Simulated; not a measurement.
An input:

```yaml
crystal:
  lattice:
    - [3.2517147021, 0.0, 0.0]
    - [0.0, 3.2517147021, 0.0]
    - [0.0, 0.0, 3.2517147021]
  atoms:
    - { symbol: Pb, position: [0.0, 0.0, 0.0] }
hamiltonian:
  xc: pbe
  pseudopotentials:
    kind: paw
    paw:
      Pb: "pseudopotentials/Pb.paw"
basis:
  ecutwfc: 420
  fft_grid_basis: typed
kpoints:
  mp_grid: { grid: [5, 5, 5], shift: [0, 0, 0] }
magnetization:
  spin_polarized: false
scf:
  occupations: { method: fermi_dirac, width: 0.1 }
```

Output

```
Engine: dft, aarch64-unknown-linux-gnu
Pseudopotentials: kind: paw
Pseudopotential: Pb, paw, valence charge 14, recommended cutoff 420 eV (normal) 
Functional definition: PBE
  parameter kappa = 0.804
  parameter beta = 0.06672455060314922
  exchange = pbe_x(kappa = kappa, mu = beta*pi^2/3)
  correlation = pbe_c(beta = beta)
Crystal: 1 atoms, lattice volume = 34.382 Å³
Basis set: ecut = 420 eV, 691 PW (Γ)
Bands: 11, of which v1, the nominal top of the filled ones, is band 7 counted from 1 (6 counted from 0)
Symmetry: 48 space group operations
Space group: Pm-3m (ITA 221), of the structure as read, at distance tolerance 3.3e-5 Å
k-points: 10 of 125
Non-local potential: Pb, projectors of the file, l = 0: 2, l = 1: 2, l = 2: 2, l = 3: 2
PAW form: soft (Blöchl's): semilocal exchange-correlation on the pseudo side does not see the compensation charge
PAW one-centre angular grid: Pb, 590 points (default); XC on 64 Gauss nodes
Initial density: superposition of atomic densities (neutral atoms: chi_scale 0, normalization atom), corrected by the library's trained network
Initial wavefunctions: pseudopotential atomic-orbital guess
Functional: x = pbe(κ = 0.804, μ = 0.2195149727645171), c = pbe(β = 0.06672455060314922)
SCF iter   1: F=—  HF=-11906.378448 eV  |F-HF|=—  |Δ(HF+E_count)|=         —  Δρ=5.23e-4  dr2=1.04e-4  ethr=1.77e-3  ⟨swp⟩=5.7  Hψ=717  notcnv=0
SCF iter   2: F=—  HF=-11906.378017 eV  |F-HF|=—  |Δ(HF+E_count)|=   4.31e-4  Δρ=4.08e-4  dr2=4.90e-5  ethr=7.46e-7  ⟨swp⟩=2.0  Hψ=257  notcnv=0
SCF iter   3: F=—  HF=-11906.378066 eV  |F-HF|=—  |Δ(HF+E_count)|=   4.90e-5  Δρ=1.45e-4  dr2=8.10e-6  ethr=3.50e-7  ⟨swp⟩=2.8  Hψ=176  notcnv=0
SCF iter   4: F=—  HF=-11906.378082 eV  |F-HF|=—  |Δ(HF+E_count)|=   1.56e-5  Δρ=6.56e-5  dr2=1.59e-6  ethr=5.79e-8  ⟨swp⟩=1.9  Hψ=123  notcnv=0
SCF iter   5: F=—  HF=-11906.378085 eV  |F-HF|=—  |Δ(HF+E_count)|=   3.15e-6  Δρ=3.55e-5  dr2=3.73e-7  ethr=1.13e-8  ⟨swp⟩=1.9  Hψ=125  notcnv=0
SCF iter   6: F=-11906.378085 eV  HF=-11906.378085 eV  |F-HF|=1.60e-9  |Δ(HF+E_count)|=   1.93e-8  Δρ=4.22e-6  dr2=4.62e-9  ethr=7.14e-10  ⟨swp⟩=3.0  Hψ=271  notcnv=0
SCF 1 converged in 6 iterations: F = -11906.378085 eV  dr2 = 4.62e-9
SCF converged after 6 iterations
Free energy (F): -11906.378085 eV
Harris-Foulkes:  -11906.378085 eV  (|F-HF|=1.60e-9)
Internal energy: -11906.370303 eV  (E = F + TS)
E sigma→0 (E₀):  -11906.374194 eV
Entropy (-TS):   -0.007782 eV (-7.782 meV/atom)
Fermi energy:    8.620205 eV
--- Per-component energies (eV) ---
  E_band       = -61.986884
  E_kinetic    = 288.811498
  E_local      = -1141.335168  (includes V_loc(G=0)·N_el)
  E_nonlocal   = 349.640389
  E_hartree    = 454.530692
  E_xc         = -220.105696
  E_vxc        = -131.690570  (∫ρ·V_xc dr)
  E_paw        = -10406.593822  (= ΣΔE_a)
  E_vpaw       = -336.471964  (= ΣTr[D̂ρ^β])
  E_aug_tail   = 0.000044  (compensation charges beyond the density's cutoff)
  E_ewald      = -1231.318241
  E_smearing   = -0.007782  (= −TS)
  E_closure    = -0.000000  (closes the sum)
  Σ components = -11906.378085   (vs F -11906.378085, Δ=0.00e0)
```

Command:

```sh
dft run input.yaml --threads 4 --pin off --max-ram 8192MiB --backend cpu --events-out ev --progress --plain --runs-dir out
```

On 4 threads of Arm Neoverse V2 (shared host) this took about 0.2 s of wall time and 0.39 s of CPU time, with 0.25 GiB at the peak.
